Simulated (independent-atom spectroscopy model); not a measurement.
**Data sheet for PbF₄ from an independent-atom model**

Density 6.494 g/cm³ (from a cell in the Crystallography Open Database); formula mass 283 g/mol; mass fractions Pb 73.2 %, F 26.8 %.

**Electron-excited X-ray lines.** Line intensities are computed for a thin foil, without absorption or detector efficiency. Only a fixed set of main lines is modelled (Kα, Kβ; from Sc Lℓ, Lη, Lα, Lβ1-4,6,15, Lγ1-3; from Gd Mα and Mβ, which are rough), and Siegbahn partners within 80 eV are merged at their weighted mean. Lines under 0.5 % are left out.

Conditions: 80 keV beam, spectrum up to 10 keV.

Peaks as energy (keV) (assignment, relative intensity): 0.677 (F Kα1,2, 100.0), 2.347 (Pb Mα1,2, 64.9), 2.444 (Pb Mβ, 33.4), 9.184 (Pb Lℓ, 1.6).

**Core-loss edges.** Simulated for a thin specimen: atoms × partial cross section (first Born approximation, Dirac-Hartree-Slater continuum), single scattering, no white lines or giant resonances. Listed are K, p, d and f edges from 35 to 3200 eV; where a pair is split by more than 0.35 of the window only the lower edge is given, and overlap of windows is ignored.

Conditions: 200 keV beam, collection semi-angle 50 mrad, window 200 eV.

| edge (eV) | assignment | relative intensity | cross section (b) |
| --- | --- | --- | --- |
| 83 | Pb O2,3 | 100.0 | 65500 |
| 137 | Pb N6,7 | 90.1 | 59000 |
| 412 | Pb N4,5 | 10.0 | 6540 |
| 644 | Pb N3 | 2.3 | 1500 |
| 685 | F K | 13.1 | 2140 |
| 2484 | Pb M5 | 0.76 | 500 |
| 3066 | Pb M3 | 0.17 | 109 |

**Photoelectron survey.** Simulated without chemical shifts from Dirac-Slater cross sections, dipole angular factors and TPP-2M paths; analyser transmission is flat. The TPP-2M gap parameter is set to 0, which shortens the paths if the solid is an insulator. Listed are full shells bound by more than 14 eV, with kinetic energy above 150 eV and area above 1 % of the strongest (a doublet is listed only if both partners pass the cuts on binding and kinetic energy, and then whole if its stronger partner passes 1 %); Auger lines and the 2s levels of N, O and F are left out, and shallow levels are bands in real solids.

Conditions: photon energy 1253.6 eV, 90° between source and analyser.

```
binding energy (eV)  assignment  relative intensity
               18.1    Pb 5d5/2                11.6
               20.7    Pb 5d3/2                 7.9
               83.3    Pb 5p3/2                 9.5
              106.4    Pb 5p1/2                 3.5
              136.9    Pb 4f7/2               100.0
              141.7    Pb 4f5/2                77.9
              147.0       Pb 5s                 3.9
              412.2    Pb 4d5/2                67.4
              434.3    Pb 4d3/2                42.6
              643.5    Pb 4p3/2                25.8
              685.4        F 1s                98.6
              761.9    Pb 4p1/2                 6.6
              891.8       Pb 4s                 6.2
```

**Electron mean free paths.** Computed with TPP-2M (inelastic) and free-atom Dirac partial waves (elastic, transport); the effective attenuation length for overlayers is L = λ(1 − 0.738 ω) with albedo ω = λ/(λ + λ_tr). The TPP-2M gap parameter is set to 0, which shortens the paths if the solid is an insulator. Both formulas are extrapolated above 2 keV.

TPP-2M valence count per formula unit: 32; free-electron plasmon energy 24.7 eV.

```tsv
energy (eV)	inelastic λ (nm)	elastic (nm)	transport (nm)	albedo	attenuation length (nm)
100	0.483	0.379	0.787	0.380	0.347
135	0.527	0.433	1.11	0.321	0.402
200	0.625	0.513	1.75	0.263	0.504
700	1.38	1.14	5.18	0.211	1.17
1000	1.80	1.41	7.25	0.199	1.53
1400	2.32	1.72	10.4	0.183	2.01
8000	9.59	5.16	99.4	0.088	8.96
10000	11.6	5.95	136	0.078	10.9
```
